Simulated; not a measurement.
## LiFePO4, first-principles data

LiFePO$_{4}$:
```xyz
28
Lattice="5.9896 0.0000 0.0000 0.0000 4.6732 0.0000 0.0000 0.0000 10.2791" Properties=species:S:1:pos:R:3 pbc="T T T"
Li     4.4922     3.5049     0.0000
Li     4.4922     1.1683     5.1395
Li     1.4974     1.1683     5.1395
Li     1.4974     3.5049     0.0000
Fe     2.9948     1.0436     8.0358
Fe     0.0000     1.2930     2.2432
Fe     0.0000     3.3802     7.3828
Fe     2.9948     3.6296     2.8963
P      2.9948     1.5408     0.9736
P      0.0000     0.7958     9.3055
P      0.0000     3.8774     4.1659
P      2.9948     3.1324     6.1131
O      2.9948     0.0175     0.9743
O      0.0000     2.3191     9.3047
O      0.0000     2.3541     4.1652
O      2.9948     4.6557     6.1139
O      1.2252     0.1766     8.5669
O      1.7696     2.1600     1.7122
O      1.7696     2.5132     6.8517
O      1.2252     4.4966     3.4273
O      4.7644     4.4966     3.4273
O      4.2199     2.5132     6.8517
O      4.2199     2.1600     1.7122
O      4.7644     0.1766     8.5669
O      0.0000     0.1956     0.4458
O      2.9948     2.1410     9.8332
O      2.9948     2.5322     4.6937
O      0.0000     4.4777     5.5853
```
The run is spin-polarised; directions of the spins, atom by atom: 0 0 0 0 ↓ ↑ ↑ ↓ 0 0 0 0 0 0 0 0 0 0 0 0 0 0 0 0 0 0 0 0.

Space group Pnma (No. 62); conventional cell a = 10.2791 Å, b = 5.9896 Å, c = 4.6732 Å, α = β = γ = 90.00°.

Method: r²SCAN in a plane-wave PAW code. Geometry: relaxed at this level of theory. Other levels are named where they apply.

Cell and energy:

```
Quantity                                                      Result
-----------------------------------------------------  -------------
Volume per atom                                             10.28 Å³
Density                                                   3.64 g/cm³
Formation energy from the elements (no fitted shifts)  -2.19 eV/atom
```

Electronic structure:

```
Item                                                                                                                                              Result
-----------------------  -------------------------------------------------------------------------------------------------------------------------------
Band gap                                                                                                           1.35 eV (smallest direct gap 1.36 eV)
Valence-band maximum                                                               at S (k = 0.500, 0.500, 0.000 in fractions of the reciprocal vectors)
Conduction-band minimum  on the Y–Γ line, 50 % of the way from Y (k = 0.000, 0.250, 0.000 in fractions of the reciprocal vectors) (2 equivalent valleys)
Electron effective mass                                                                                               3.1, 9.9, 25 mₑ (principal values)
```

Magnetism:

```
Quantity                    Value
--------------  -----------------
Magnetic order  antiferromagnetic
Net moment       0.00 μB per atom
```

Mechanics:

```
Quantity                             Result
----------------------------------  -------
Bulk modulus (Birch–Murnaghan fit)  100 GPa
Pressure derivative B′                  4.4
```

Charges:

```
Property                                                Result
-------------  -----------------------------------------------
Bader charges  Li +0.91, Fe +1.50, P +3.86, O -1.59 to -1.55 e
```

The first step of the workflow began from a Materials Project structure, measured or hypothetical; the Crystallography Open Database files this formula in space group No. 62, but the cells were not matched. Whether it is the stable phase at ambient conditions was not checked. The r²SCAN relaxation kept the symmetry of its start, as lowered by the spin order; its stability against distortions is not shown here. Magnetic state: antiferromagnetic, chosen from 4 collinear starts compared on coarse meshes (ties went to the first, and starts can fall back to one state), not a proven ground state. Other orbital occupations within this spin state were not tried. No Hubbard U is applied. Point labels and valley counts follow the cell and symmetry of the run, lower than the named group. The references are the lowest solids computed at this level, not always the standard phases (solids in place of the gases).

Potentials: the earlier of the program's two PAW sets. The files were generated under PBE; for other functionals the program regenerates the frozen cores, and for LDA and PBEsol the local potential too.
